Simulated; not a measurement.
Question: WS₂ in space group R3m (No. 160; W on 3a, S on 3a, S on 3a) is relaxed with DFT-PBE with PAW potentials. What lattice parameters of the conventional cell result?

Answer: a = 3.188 Å, c = 22.473 Å.

Question: Give the free coordinates with the occupied sites.

Answer: In one choice of origin and axes:

```csv
atom,site,symmetry,x,y,z
W,3a,3m,0.0000,0.0000,0.0000
S,3a,3m,0.0000,0.0000,0.7366
S,3a,3m,0.0000,0.0000,0.5967
```

Question: Is it a metal or does it have a gap at this level?

Answer: A gap of 1.64 eV, indirect.

The cell is a constructed one: a structure type filled with these elements; the Crystallography Open Database files this formula in space group No. 160, but the cells were not matched. It is not the phase usual at ambient conditions (space group No. 194). The cell was relaxed with PBE under the symmetry of its start; its stability against distortions is not shown here. The run is not spin-polarised. The volume moved by 21 % from the start of the relaxation. A crystal of weakly bound layers computed without a dispersion correction: the cell and the soft elastic constants depend strongly on that. Scalar-relativistic: spin–orbit coupling is off unless named, which matters more the heavier the elements.

Potentials: the later of the program's two PAW sets.
